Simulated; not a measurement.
Task: NaCuSe in space group P4/nmm (No. 129; Na on 2c, Cu on 2b, Se on 2c) is relaxed with plane-wave PAW PBE. What lattice parameters of the conventional cell result?

Result: a = 4.099 Å, c = 6.898 Å.

Task: Give the free coordinates with the occupied sites.

Result: In one choice of origin and axes:

| atom | site | symmetry | x | y | z |
|---|---|---|---|---|---|
| Na | 2c | 4mm | 0.5000 | 0.0000 | 0.1631 |
| Cu | 2b | -4m2 | 0.5000 | 0.5000 | 0.5000 |
| Se | 2c | 4mm | 0.0000 | 0.5000 | 0.2783 |

Task: Is it a metal or does it have a gap at this level?

Result: No gap at this level.

The workflow started from a Materials Project entry (that database holds measured and hypothetical structures alike); the Crystallography Open Database files this formula in space group No. 129, but the cells were not matched. Its standing as an ambient phase is unchecked. The PBE relaxation kept the symmetry of its start; of distortions, only those at the zone centre were tested. The run is not spin-polarised. Spin–orbit coupling is left out wherever it is not named.

Potentials: the later of the program's two PAW sets.
